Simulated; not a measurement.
MgSe (wurtzite, P6_3mc) at seven volumes, plane-wave PAW LDA, shape and atoms relaxed at each. One row is withheld.

```csv
V (Å³/atom),P (GPa),gap on the k-mesh (eV)
23.024,5.78,2.93
23.783,3.56,2.80
24.543,1.65,2.68
25.302,0.00,2.55
26.061,-1.41,2.42
26.820,-2.63,2.30
27.579,?,?
```

Q: Fit the shown pressures and predict the withheld one.

A: P = (3/2)B₀(x^(7/2) − x^(5/2))[1 + (3/4)(B′ − 4)(x − 1)] with x = (V₀/V)^(2/3). Least squares on the six rows gives V₀ = 25.304 Å³/atom, B₀ = 50.8 GPa, B′ = 3.97. At V = 27.579, x = 0.9442 and P = -3.69 GPa. The run itself gave -3.67 GPa.

Q: Do the same for the gap.

A: A parabola in y = ln(V/V₀) gives E_g = 2.55 + (-4.2)y + (-2)y² eV; at y = 0.0861 that is 2.17 eV. The run gave 2.19 eV.

The first step of the workflow began from a Materials Project structure, measured or hypothetical; the Crystallography Open Database copy checked does not list it. COD files the formula under space group No. 225, so this cell is another polymorph or a model. Its standing as an ambient phase is unchecked. The cell was relaxed with LDA under the symmetry of its start; its stability against distortions is not shown here. Spin–orbit coupling is left out wherever it is not named.

Potentials: the later of the program's two PAW sets.
